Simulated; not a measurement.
# EuSb (zincblende structure)

Computed with an electronic-structure code (plane waves, PAW, 420 eV cutoff): PBE+U (U_eff = 6 eV on Eu 4f), scalar-relativistic, collinear spin, Γ-centred 8×8×8 mesh, 0.05 eV Gaussian smearing; PAW files: the program's generated set soft_2.

```
CELL_PARAMETERS angstrom
0.00000 3.73219 3.73219
3.73219 0.00000 3.73219
3.73219 3.73219 0.00000
ATOMIC_POSITIONS crystal
Eu 0.00000 0.00000 0.00000
Sb 0.25000 0.25000 0.25000
```

This is a trial structure made by placing the elements on a prototype's sites, so it needn't be the stable form.

Magnetic state: ferromagnetic, site spin moments Eu 7.01; Sb 0.45 μB.

The cell has space group F-43m (read at 0.01 Å). In it the stress is 0.01, 0.01, 0.01, 0.00, 0.00, 0.00 GPa and the largest force component 0.000 eV/Å. Each change below starts from this cell, without further relaxation. Stress is in GPa, positive in compression, in the order xx, yy, zz, yz, xz, xy; energies are counted from the cell above and are free energies with the smearing's entropy, which match forces and stress in a metal.

Question: What happens when atom 1 (Eu) is moved by 0.02 Å along x?

Answer: The energy changes by 0.5 meV per cell, and the force on it along the shift is -0.052 eV/Å (−F/u = 2.62 eV/Å²). Stress: 0.01, 0.01, 0.01, 0.18, 0.00, 0.00.
```
atom  Fx (eV/Å)     Fy     Fz
 Eu1     -0.052  0.000  0.000
 Sb2      0.052  0.000  0.000
```

Question: What stress follows from an engineering strain of -1 % in xy, atoms carried along?

Answer: 0.01, 0.01, 0.01, 0.00, 0.00, 0.10 GPa; the energy changes by 0.3 meV per cell.
| atom | Fx (eV/Å) | Fy | Fz |
| --- | --- | --- | --- |
| Eu1 | 0.000 | 0.000 | -0.057 |
| Sb2 | 0.000 | 0.000 | 0.057 |
The change of the stress over the strain gives a clamped-atom stiffness of about 10.1 GPa for this component.

Scalar-relativistic only: spin–orbit splittings of the heavy atoms' levels are missing. The run wasn't fully tested for a lower electronic state. Site moments are of spin, integrated over atomic spheres. The moments were started parallel, and the real magnetic order may be another.

Run times: 3 timed runs behind this (inputs of 2 atoms) needed 37 to 56 s of wall time each, on 2 threads of Arm Neoverse V1. Launch command: `dft run input.yaml --threads 2 --pin off --max-ram 2662MiB --backend cpu --events-out ev --progress --plain --runs-dir out`. The hosts were shared, and the program was a development build.
